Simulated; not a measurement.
Task: Each is relaxed and computed with PBE in a plane-wave PAW code. Which is the only metal?
A) GeF4, I-43m (Ge on 2a, F on 8c)
B) GeTe, R3m (Ge on 3a, Te on 3a)
C) Ni3Ge, Cu3Au type
D) GeO2, rutile

Result: C, Ni3Ge, Cu3Au type. Ni3Ge: metal; GeF4: gap 5.69 eV (indirect); GeTe: gap 0.56 eV (indirect); GeO2: gap 1.22 eV (direct). Standing as an ambient phase not checked: Ni3Ge, Cu3Au type; GeF4, I-43m (Ge on 2a, F on 8c). Weakly bound molecules computed without a dispersion correction, so cell and soft constants are ill determined: GeF4, I-43m (Ge on 2a, F on 8c). All cells were relaxed under the symmetry of their starts (and spin orders); stability against distortions was not tested throughout. Rows with no word on spin ran without spin polarisation. Spin–orbit coupling is left out wherever it is not named.

Potentials: the earlier of the program's two PAW sets.
